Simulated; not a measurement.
Ga2S3 in space group Imm2 (No. 44; Ga on 4d, S on 4d, S on 2a) at seven volumes, plane-wave PAW r²SCAN, shape and atoms relaxed at each. One row is withheld.

```json
[
 {"V (Å³/atom)": "19.956", "P (GPa)": "4.49", "gap on the k-mesh (eV)": "2.17"},
 {"V (Å³/atom)": "20.614", "P (GPa)": "?", "gap on the k-mesh (eV)": "?"},
 {"V (Å³/atom)": "21.272", "P (GPa)": "1.19", "gap on the k-mesh (eV)": "2.02"},
 {"V (Å³/atom)": "21.930", "P (GPa)": "0.00", "gap on the k-mesh (eV)": "1.96"},
 {"V (Å³/atom)": "22.587", "P (GPa)": "-0.96", "gap on the k-mesh (eV)": "1.90"},
 {"V (Å³/atom)": "23.245", "P (GPa)": "-1.75", "gap on the k-mesh (eV)": "1.84"},
 {"V (Å³/atom)": "23.903", "P (GPa)": "-2.40", "gap on the k-mesh (eV)": "1.78"}
]
```

Fit the shown pressures and predict the withheld one.

Third-order Birch–Murnaghan: P = (3/2)B₀(x^(7/2) − x^(5/2))[1 + (3/4)(B′ − 4)(x − 1)] with x = (V₀/V)^(2/3). Least squares on the six rows gives V₀ = 21.931 Å³/atom, B₀ = 35.93 GPa, B′ = 5.96. At V = 20.614, x = 1.0422 and P = 2.67 GPa. The run itself gave 2.67 GPa.

Do the same for the gap.

A parabola in y = ln(V/V₀) gives E_g = 1.96 + (-2.1)y + (1)y² eV; at y = -0.0619 that is 2.09 eV. The run gave 2.09 eV.

The first step of the workflow began from a Materials Project structure, measured or hypothetical; the Crystallography Open Database copy checked does not list it. COD files the formula under space group No. 9. Its standing as an ambient phase is unchecked. Symmetry was held in the r²SCAN relaxation; whether a distortion lowers the energy is not shown. Spin–orbit coupling is left out wherever it is not named.

Potentials: the later of the program's two PAW sets.
